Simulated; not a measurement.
Consider the following.

HfN:
```yaml
crystal:
  lattice:
    - [0.00000, 2.25092, 2.25092]
    - [2.25092, 0.00000, 2.25092]
    - [2.25092, 2.25092, 0.00000]
  atoms:
    - { symbol: Hf, position: [0.00000, 0.00000, 0.00000] }
    - { symbol: N, position: [0.50000, 0.50000, 0.50000] }
```

This is the PBEsol-relaxed structure.

Question: All from plane-wave PAW PBEsol, unless another level is named. Predict the electronic character.

Answer: metallic (no gap).

Question: What about the formation energy from the elements (no fitted shifts)?

Answer: -1.87 eV/atom.

Question: What about the density of states at the Fermi level?

Answer: 0.30 states/eV per atom (mean over ±0.08 eV).

Question: What about the gap with spin–orbit coupling?

Answer: none (metallic).

Space group Fm-3m (rock salt). The PBEsol relaxation kept the symmetry of its start; of distortions, only those at the zone centre were tested. The run is not spin-polarised. With an odd number of electrons in the cell and no spin polarisation, the count alone makes it a metal. The references are the lowest solids computed at this level, not always the standard phases (solids in place of the gases). Spin–orbit coupling is left out wherever it is not named.

Potentials: the earlier of the program's two PAW sets. The files were generated under PBE; for other functionals the program regenerates the frozen cores, and for LDA and PBEsol the local potential too.
